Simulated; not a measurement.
CaF2 (fluorite, Fm-3m) at seven volumes, the unnamed program at the PBEsol level (PAW), scaled uniformly. One row is withheld.

```
V (Å³/atom)  P (GPa)  gap on the k-mesh (eV)
-----------  -------  ----------------------
12.076         10.10                    7.84
12.474          6.15                    7.64
12.872          2.82                    7.45
13.271          0.00                    7.26
13.669         -2.39                    7.09
14.067             ?                       ?
14.465         -6.13                    6.78
```

Question: Fit the shown pressures and predict the withheld one.

Answer: P = (3/2)B₀(x^(7/2) − x^(5/2))[1 + (3/4)(B′ − 4)(x − 1)] with x = (V₀/V)^(2/3). Least squares on the six rows gives V₀ = 13.270 Å³/atom, B₀ = 86.4 GPa, B′ = 4.53. At V = 14.067, x = 0.9619 and P = -4.42 GPa. The run itself gave -4.41 GPa.

Question: Do the same for the gap.

Answer: A parabola in y = ln(V/V₀) gives E_g = 7.26 + (-5.9)y + (3)y² eV; at y = 0.0583 that is 6.93 eV. The run gave 6.93 eV.

The PBEsol relaxation kept the symmetry of its start.

Potentials: the earlier of the program's two PAW sets. The files were generated under PBE; for other functionals the program regenerates the frozen cores, and for LDA and PBEsol the local potential too.
